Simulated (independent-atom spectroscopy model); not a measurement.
# Angle-resolved photoemission from 0.62 nm CaF₂ on SiO₂

Model calculation of the angle-resolved photoelectron peak ratio of a uniform film on a substrate, with effective attenuation lengths from TPP-2M inelastic mean free paths (nominal band gaps) corrected for elastic scattering by the single-scattering albedo, Dirac-Hartree-Slater cross sections, magic-angle geometry in the dipole approximation. Angles are from the surface normal. Film CaF₂ (2.94 g/cm³) on SiO₂ (2.2 g/cm³), photon energy 1486.7 eV, peaks F 1s (film) and O 1s (substrate).

Attenuation lengths: 2.15 nm for the film peak in the film, 2.50 nm for the substrate peak in the film and 2.59 nm in the substrate.

The ratio is R = R∞·[1 − exp(−d/(L_f cos θ))]/exp(−d/(L_s cos θ)), with L_f and L_s the first two lengths and R∞ = 1.296 the ratio of the bulk signals, which holds the third.

```
emission angle (°)  film/substrate ratio
                 0                 0.416
                10                 0.423
                20                 0.446
                30                 0.489
                40                 0.562
                45                 0.617
                50                 0.689
                55                 0.789
```
